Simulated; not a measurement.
# SrGa: reading a single point

```yaml
crystal:
  lattice:
    - [0.00000, 3.16659, 3.16659]
    - [3.16659, 0.00000, 3.16659]
    - [3.16659, 3.16659, 0.00000]
  atoms:
    - { symbol: Ga, position: [0.00000, 0.00000, 0.00000] }
    - { symbol: Sr, position: [0.25000, 0.25000, 0.25000] }
```

Level: PBE, no spin polarisation; 420 eV; 7×7×7 Γ-centred mesh; gaussian occupations (width 0.0242 eV); the program, fixed geometry.

Is it stable against the elements?

0.87 eV an atom against the elements' usual phases (free molecules for gases, crystals otherwise, with no correction for O₂ or N₂), so at this geometry it isn't bound against them. Relaxing would lower it.

Metal or insulator?

It is a metal, with about 2.9 states/eV a cell as the mean within 0.25 eV of the Fermi level, mostly Ga p (78 %).

What does the stress say?

The pressure is 12.4 GPa (compression positive), so with the atoms held at these fractions the cell would first expand.

How is the charge shared?

Bader charges in e: Sr +0.99, Ga -0.99. In the mean Sr gives up most and Ga takes most.

What do density and ELF say about some of the short contacts?

Ga–Sr at 2.74 Å: least valence density 0.23 e/Å³ and ELF 0.17 there. These are pseudo-fields; inside the PAW spheres they differ from the all-electron ones.

Origin: a known structure type with other elements, at an estimated volume, so it need not be a known compound. Caveats: many states at the Fermi level without spin polarisation, so a magnetic state may lie lower.

The run behind this (2 atoms in its input) needed 28 s of wall time on one thread (processor not recorded). Launch command: `dft run input.yaml --threads 1 --pin off --max-ram 2560MiB --backend cpu --events-out ev --progress --plain --runs-dir out`. The program was a development build.
